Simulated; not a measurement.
ZnCu₂SiTe₄:
```
CELL_PARAMETERS angstrom
     -2.99922     2.99922     5.98518
      2.99922    -2.99922     5.98518
      2.99922     2.99922    -5.98518
ATOMIC_POSITIONS crystal
  Zn 0.00000 0.00000 0.00000
  Si 0.50000 0.50000 0.00000
  Cu 0.75000 0.25000 0.50000
  Cu 0.25000 0.75000 0.50000
  Te 0.38851 0.86721 0.00000
  Te 0.13279 0.13279 0.52130
  Te 0.86721 0.38851 0.00000
  Te 0.61149 0.61149 0.47870
```

Relaxed with HSE06. Special points in fractions of this cell's reciprocal vectors: Γ (0.000, 0.000, 0.000); X (0.000, 0.000, 0.500); P (0.250, 0.250, 0.250); N (0.000, 0.500, 0.000); M (0.500, 0.500, -0.500); S (0.313, 0.687, -0.313); S0 (-0.313, 0.313, 0.313); R (-0.126, 0.126, 0.500); G (0.500, 0.500, -0.126).

Task: List the band energies nearest the valence-band maximum at these points for plane-wave PAW HSE06.

Result: In eV from the valence-band maximum; about four levels below and three above (degenerate sets whole), none deeper than 8.9 eV; points with the same levels are listed once.

| k | below | above |
|---|---|---|
| Γ | -2.61 -0.12 0.00 0.00 | 1.16 2.02 3.27 |
| X | -1.63 -0.68 -0.59 -0.40 | 1.11 2.32 2.93 |
| P | -1.28 -1.28 -0.66 -0.41 | 1.64 2.02 3.76 3.76 |
| N | -1.77 -1.53 -1.21 -1.00 | 2.55 3.19 3.46 |
| M | -2.05 -2.05 -1.86 -1.10 -1.10 | 1.73 2.36 2.40 2.40 |
| S | -1.90 -1.79 -1.23 -0.72 | 2.06 3.01 3.46 |
| R | -1.59 -1.03 -0.89 -0.55 | 1.47 2.93 3.04 |

Space group I-42m. The workflow started from a Materials Project entry (that database holds measured and hypothetical structures alike); the Crystallography Open Database copy checked does not list it. Its standing as an ambient phase is unchecked. The HSE06 relaxation kept the symmetry of its start; its stability against distortions is not shown here. The run is not spin-polarised. The hybrid was solved on a coarse mesh, the path and, where they were found, the r²SCAN edge points; its band edges are the extreme levels among these. Scalar-relativistic: spin–orbit coupling is off unless named, which matters more the heavier the elements.

Potentials: the later of the program's two PAW sets.
